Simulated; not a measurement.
Starting cell, HgS (cinnabar type, space group P3_221):

```
HgS
1.0
    4.13867     0.00000     0.00000
   -2.06933     3.58419     0.00000
    0.00000     0.00000     9.40786
Hg S
3 3
Direct
  0.71009   0.00000   0.66667
  0.00000   0.71009   0.33333
  0.28991   0.28991   0.00000
  0.49985   0.00000   0.16667
  0.00000   0.49985   0.83333
  0.50015   0.50015   0.50000
```

Two-dimensional scan of atom 5 (S, nearest neighbour Hg at 2.387 Å; its periodic images, 4.1 Å or more away, move with it): u runs along (1.000, 0.000, 0.000), v along (0.000, 0.000, 1.000) (Cartesian). Cell and other atoms are fixed.

The numbers are results of PBEsol (plane waves to 420 eV, PAW, scalar-relativistic), not measurements. k mesh 8×8×3 (Γ-centred), Fermi-Dirac smearing 0.05 eV. Points where atoms come too close for the PAW data are left out (x in tables, blank in figures). Fu and Fv are the components of the force on the atom. HgS was relaxed with its symmetry unable to fall. Spin-orbit coupling is left out, though Hg is heavy.

Changes of Fv (eV/Å) from the point u = 0.000 Å, v = 0.000 Å when one coordinate moves alone (two changes are said to add if the coupling is within 5 % of the smaller one, nearly so within 20 %):

```json
[
 {"point": "u = 0.000 Å, v = -0.600 Å", "change": "5.153"},
 {"point": "u = 0.000 Å, v = -0.400 Å", "change": "3.510"},
 {"point": "u = 0.000 Å, v = -0.200 Å", "change": "1.756"},
 {"point": "u = -0.600 Å, v = 0.000 Å", "change": "0.270"},
 {"point": "u = -0.400 Å, v = 0.000 Å", "change": "0.495"},
 {"point": "u = -0.200 Å, v = 0.000 Å", "change": "0.441"},
 {"point": "u = 0.200 Å, v = 0.000 Å", "change": "-1.000"},
 {"point": "u = 0.400 Å, v = 0.000 Å", "change": "-2.780"},
 {"point": "u = 0.600 Å, v = 0.000 Å", "change": "-5.549"},
 {"point": "u = 0.000 Å, v = 0.200 Å", "change": "-1.756"},
 {"point": "u = 0.000 Å, v = 0.400 Å", "change": "-3.510"},
 {"point": "u = 0.000 Å, v = 0.600 Å", "change": "-5.153"}
]
```

Task: Do the two effects add at u = 0.200 Å, v = 0.200 Å? Give the computed change.

Result: The sum of the single changes is -1.000 + (-1.756) = -2.756; the calculation gives -3.499, so the coupling contributes -0.743 (over 20 % of the smaller single change, not additive).

Task: What is the change at u = -0.400 Å, v = 0.600 Å, where both move, and how far is it from the sum?

Result: The sum of the single changes is 0.495 + (-5.153) = -4.658; the calculation gives -2.633, so the coupling contributes 2.025 (over 20 % of the smaller single change, not additive).

Task: Do the two effects add at u = -0.400 Å, v = 0.400 Å? Give the computed change.

Result: The sum of the single changes is 0.495 + (-3.510) = -3.015; the calculation gives -1.767, so the coupling contributes 1.248 (over 20 % of the smaller single change, not additive).

(A displaced cell: forces are minus the slopes of the energy, force constants its curvatures, and phonons follow from these.)
